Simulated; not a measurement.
GdAgSe2: what a change of scf.occupations.width, basis.ecutwfc does

All numbers are calculated (PBEsol+U (Gd 6 eV), collinear spin, no spin-orbit coupling; PAW set soft_2, 420 eV, k-mesh 9×9×6), not measured. These are the settings of the reference run.

Cell:

```
Ag Gd Se
1.0
     4.05246    0.00000    0.00000
    -2.02623    3.50953    0.00000
     0.00000    0.00000    6.56496
Ag Gd Se
1 1 2
Direct
  0.00000 0.00000 0.50000
  0.00000 0.00000 0.00000
  0.33333 0.66667 0.25521
  0.66667 0.33333 0.74479
```

The reference run of this cell is solved again as a single point with these keys changed:

| key | reference run | changed run |
| --- | --- | --- |
| scf.occupations.width | 0.02 | 0.05 |
| basis.ecutwfc | 420 | 600 eV |

Problem. How does the changed run end?

Solution. 

| quantity | reference run | changed run |
| --- | --- | --- |
| energy, changed less reference (meV an atom) | 0 | -1.0 |
| pressure (GPa) | 0.0 | 0.0 |
| largest force (eV/Å) | 0.00 | 0.01 |
| gap on the mesh (eV) | 0.52 | 0.52 |
| moment of the cell (μB) | 7.00 | 7.00 |

The energy moves by 1.0 meV an atom (0.00 eV for the cell). It took 16 iterations.

Caveats: the reference run: open f or d shells may hold a state above the lowest; a single point, atoms not relaxed again; semilocal functionals make gaps too small and can close them.

Run times: of two timed runs behind this (inputs of 4 atoms), the shorter took 7.2 s of wall time and the longer 8.5 s, on 8 threads of Intel Xeon 6975P-C (Granite Rapids). Among them: PBEsol+U cell relaxation, 7.2 s. Launch command: `dft run input.yaml --threads 8 --pin off --max-ram 14336MiB --backend cpu --events-out ev --progress --plain --runs-dir out`. The hosts were shared, so the times are rough. The program was a development build.
